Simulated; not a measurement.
The numbers come from plane-wave PAW DFT: PBEsol, no spin polarisation, 420 eV, 7×7×7 Γ-centred k points, fermi-dirac occupations (width 0.0113 eV). Nothing was relaxed.

Computed maps in the lattice plane spanned by b (left to right, 5.92 Å, 18 points from zero) and c (bottom to top, 5.92 Å, 18 points from zero), 60° apart, at height 0.241 along a. The fields are smooth PAW ones with compensation charges, not the true ones near nuclei.

Valence density. Digits on a logarithmic scale: 0 up to 0.03 e/Å³, each further digit a factor of 1.6, 9 from 1.3 e/Å³ up:
```
467875432346654323
468998532357886432
369999853358999743
358999974357999964
446999985446999985
444689975445799986
444457765444567876
444445555444445554
344444554444443333
345554555455554322
457876555556787533
468998655557999854
569999864457999985
668999975445899997
657899985444699998
655789875444468987
655566654444445666
566665443344443344
```

ELF. Ten even steps from '0' (0.03) to '9' (0.84):
```
159984000025641000
169998400058997300
069869940059999830
039935981039946971
006986993017974994
101699984002899996
101136652110279985
001111111111013552
000111111111000000
024321111112431000
158983111115898400
169999411116999940
169848931116965984
249944982113983698
517998993111699899
612799984011169999
311146652000003665
136521110001100011
```

Q: The cell is Cr2SiO4. Which atoms lie within 0.2 Å of this plane, and where (fractions of b and c)?

A: O at (0.24, 0.24), O at (0.76, 0.76), O at (0.24, 0.78), O at (0.78, 0.24). The whole cell:
```xyz
14
Lattice="0.0000 4.1857 4.1857 4.1857 0.0000 4.1857 4.1857 4.1857 0.0000" Properties=species:S:1:pos:R:3 pbc="T T T"
Cr    4.1857    4.1857    4.1857
Cr    4.1857    2.0928    2.0928
Cr    2.0928    2.0928    4.1857
Cr    2.0928    4.1857    2.0928
Si    1.0464    1.0464    1.0464
Si    7.3249    7.3249    7.3249
O     2.0167    2.0167    2.0167
O     6.3547    4.1095    4.1095
O     4.2618    4.2618    2.0167
O     4.1095    6.3547    4.1095
O     2.0167    4.2618    4.2618
O     6.3547    6.3547    6.3547
O     4.2618    2.0167    4.2618
O     4.1095    4.1095    6.3547
```

Origin: a known structure type with other elements, at an estimated volume, so it need not be a known compound. Caveats: no spin polarisation, so a magnetic state may lie lower; atoms or cell far from equilibrium.

Cost: the run behind this (14 atoms in its input) needed 1.7 min of wall time on one thread (processor not recorded). The program was a development build.
